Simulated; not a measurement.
ScAg:
```xyz
2
Lattice="3.4370 0.0000 0.0000 0.0000 3.4370 0.0000 0.0000 0.0000 3.4370" Properties=species:S:1:pos:R:3 pbc="T T T"
Sc     1.7185     1.7185     1.7185
Ag     0.0000     0.0000     0.0000
```

Relaxed with PBE. Special points in fractions of this cell's reciprocal vectors: Γ (0.000, 0.000, 0.000); X (0.000, 0.500, 0.000); M (0.500, 0.500, 0.000); R (0.500, 0.500, 0.500).

List the band energies nearest the Fermi level at these points for plane-wave PAW PBE.

In eV from the Fermi level; about four levels below and three above (degenerate sets whole), none deeper than 8.9 eV; points with the same levels are listed once.

```csv
k,below,above
Γ,-5.62 -5.62 -4.65 -4.65 -4.65,0.51 0.51 2.57 2.57 2.57
X,-4.86 -4.86 -4.53 -3.17 -2.45,0.08 1.07 1.07
M,-5.04 -5.04 -4.14 -1.78,0.00 0.00 0.84
R,-4.12 -4.12 -1.20 -1.20 -1.20,3.09 3.09 3.58
```

Space group Pm-3m (CsCl type). The workflow started from an entry of the Crystallography Open Database (COD). Whether it is the stable phase at ambient conditions was not checked. The cell was relaxed with PBE under the symmetry of its start; whether a distortion lowers the energy is not shown. The run is not spin-polarised. Spin–orbit coupling is left out wherever it is not named.

Potentials: the later of the program's two PAW sets.
